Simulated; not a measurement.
With LDA (plane waves, PAW), BRh in the NiAs type structure (P6_3/mmc) relaxes to a = 3.334 Å, c = 4.061 Å. Against the elements it lies at -40 kJ/mol of atoms, with no fitted shifts.

Electronic character: metallic (no gap).

The bulk modulus is 314 GPa. The relaxed-ion elastic constants in GPa are C11 = 491, C12 = 232, C13 = 275, C33 = 345, C44 = 175. The elastic constants imply a Debye temperature near 550 K. The highest mode at Γ lies at 73.3 meV.

The workflow started from a Materials Project entry (that database holds measured and hypothetical structures alike); the Crystallography Open Database copy checked does not list it. Its standing as an ambient phase is unchecked. The LDA relaxation kept the symmetry of its start; whether a distortion lowers the energy is not shown. The run is not spin-polarised. As this level gives no gap, shear constants depend on the k-mesh and smearing (Fermi–Dirac, 0.1 eV here). The references are the lowest solids computed at this level, not always the standard phases. Scalar-relativistic: spin–orbit coupling is off unless named, which matters more the heavier the elements.

Potentials: the later of the program's two PAW sets.
